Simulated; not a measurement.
Relaxed-ion elastic tensor of ScAg (CsCl type, Pm-3m) in GPa (Voigt order), PBEsol (plane waves, PAW); density 6.56 g/cm³, 19.34 Å³ per atom.

|  | 1 | 2 | 3 | 4 | 5 | 6 |
|---|---|---|---|---|---|---|
| 1 | 116 | 79.9 | 79.9 | 0.0 | 0.0 | 0.0 |
| 2 | 79.9 | 116 | 79.9 | 0.0 | 0.0 | 0.0 |
| 3 | 79.9 | 79.9 | 116 | 0.0 | 0.0 | 0.0 |
| 4 | 0.0 | 0.0 | 0.0 | 48.3 | 0.0 | 0.0 |
| 5 | 0.0 | 0.0 | 0.0 | 0.0 | 48.3 | 0.0 |
| 6 | 0.0 | 0.0 | 0.0 | 0.0 | 0.0 | 48.3 |

Task: Is the crystal mechanically stable?

Result: Yes: the smallest eigenvalue of C is 36.0 GPa.

Task: Work out the Voigt, Reuss and Hill averages.

Result: K_V = 91.9, K_R = 91.9, K_H = 91.9; G_V = 36.2, G_R = 28.9, G_H = 32.5 GPa.

Task: Give Young's modulus, Poisson's ratio, Pugh's ratio and the universal anisotropy index.

Result: E = 9KG/(3K + G) = 87.2 GPa; ν = 0.34; K/G = 2.83 (ductile by the Pugh limit of 1.75); A_U = 5G_V/G_R + K_V/K_R − 6 = 1.26.

Task: Estimate the sound speeds and the Debye temperature.

Result: v_l = √((K + 4G/3)/ρ) = 4540 m/s, v_t = √(G/ρ) = 2230 m/s, mean 2500 m/s; Θ = (h/k)(3n/4πV)^(1/3) v_m = 277 K.

Task: Give the Zener ratio and Young's modulus along [100], [110] and [111].

Result: A = 2C44/(C11 − C12) = 2.68; 1/E = S11 − 2(S11 − S12 − S44/2)Γ with Γ = 0, 1/4, 1/3 gives 50.7, 90.8, 123 GPa.

A made-up cell: these elements were put on the sites of a structure type; the Crystallography Open Database files this formula in space group No. 221, but the cells were not matched. Its standing as an ambient phase is unchecked. Symmetry was held in the PBEsol relaxation; of distortions, only those at the zone centre were tested. No spin polarisation was allowed. As this level gives no gap, shear constants depend on the k-mesh and smearing (Fermi–Dirac, 0.1 eV here).

Potentials: the earlier of the program's two PAW sets. The files were generated under PBE; for other functionals the program regenerates the frozen cores, and for LDA and PBEsol the local potential too.
